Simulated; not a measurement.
A comparison from first-principles data. The energy that a pulse needs to warm a small volume, and the thermal time constant, scale with heat capacity per volume.

AlN serves as the reference. A cube of 20 nm edge is warmed by 100 K from 300 K, with the heat capacity held at its 300 K value. All rows have a gap.

Methods, by column: C_V, highest phonon, zero-point energy, vibrational entropy: LDA, harmonic phonons over the whole zone; volume per atom: LDA, relaxed cell.

Runs started from generated or typed cells of the structure named: AlN; HfO2. No claim is made that these are known or stable phases: ZrO2 (Pnma, oP12). Over 15 meV/atom above the lowest phase of their formula at hand: ZrO2 (Pnma, oP12) (29 meV/atom, r²SCAN), HfO2 (48 meV/atom, r²SCAN). Known as high-temperature phases, here as static cells: HfO2. Spin–orbit coupling is left out unless named.

```csv
crystal,C_V at 300 K (J/(K·mol of atoms)),V (Å³/atom),highest phonon (cm⁻¹),zero-point energy (meV/atom),vibrational entropy at 300 K (J/(K·mol of atoms))
"ZrO2 (Pnma, oP12)",18.7,10.98,740,70,17.1
SrO (rock salt),22.3,16.24,472,42,26.9
Li2O (anti-fluorite),16.9,7.56,755,85,11.5
α-quartz SiO2,14.9,12.23,1233,104,14.3
"AlN (wurtzite), reference",15.0,10.21,916,98,10.2
HfO2 (P4₂/nmc),18.9,10.64,729,68,20.3
```

Model: share of the Dulong–Petit value = C_V/24.94; C per volume = C_V/(0.6022 V); energy = C per volume × edge³ × ΔT, with 1 nm³ = 10⁻²¹ cm³.

### Question
From the table, find share of 3R, heat capacity per volume and energy for HfO2.

### Answer

1. share of 3R: 100 × 18.9/24.94 = 76 %
2. heat capacity per volume: 18.9/(0.6022 × 10.64) = 2.950 J/(K·cm³)
3. energy: 2.950 × 20³ × 100 × 10⁻⁶ = 2.4 fJ

### Question
Which order results for heat capacity per volume (lowest first)?

### Answer
The same steps for every row:

```
crystal                    share of 3R (%)  C per volume (J/(K·cm³))  energy (fJ)
-------------------------  ---------------  ------------------------  -----------
ZrO2 (Pnma, oP12)                       75                     2.828          2.3
SrO (rock salt)                         89                     2.280          1.8
Li2O (anti-fluorite)                    68                     3.712          3.0
α-quartz SiO2                           60                     2.023          1.6
AlN (wurtzite), reference               60                     2.440          2.0
HfO2 (P4₂/nmc)                          76                     2.950          2.4
```

Ranking by heat capacity per volume, lowest first: α-quartz SiO2 (2.023 ± 0.11), SrO (2.280 ± 0.12) ≈ AlN (2.440 ± 0.13), ZrO2 (Pnma, oP12) (2.828 ± 0.15) ≈ HfO2 (2.950 ± 0.16), Li2O (3.712 ± 0.20). The ± follows from allowances picked for this note (C_V 2 %, volume per atom 4 %, 3 % for the model), carried to first order and added in quadrature; ≈ joins neighbours closer than their two ± added in quadrature. 1 of the 5 others clearly beat the reference on this figure.

### Question
How does share of 3R go with zero-point energy in this set, and what is the usual reason?

### Answer
Share of 3R falls with zero-point energy in these rows (rank correlation −0.99 over 6 rows). The usual reason: stiff, high-frequency modes are frozen out at room temperature.

Constant-volume harmonic values; C_P is higher, by little in stiff crystals and by several percent in soft ones. Where several phases of a formula are at hand, those over 0.1 eV/atom above the lowest were not drawn (by r²SCAN where it compared them, else by the largest value; a layered or molecular lowest phase counts only with a dispersion term); other phases could lie lower still. The rows are a sample and no shortlist: familiar crystals first, some related and some not, whatever their agreement with measurement; tables with many equal figures were not kept. Limits of the draw: crystals with a gap; no unfamiliar magnets, and cubic perovskites only if shown or known to be stable. As a rule kept out of such tables: 4f compounds, open-shell compounds run without a Hubbard term, cells found unstable in the tests at hand, cells close to a higher symmetry, and runs set to a pressure or over 12 % in volume from the crystal's fullest run.
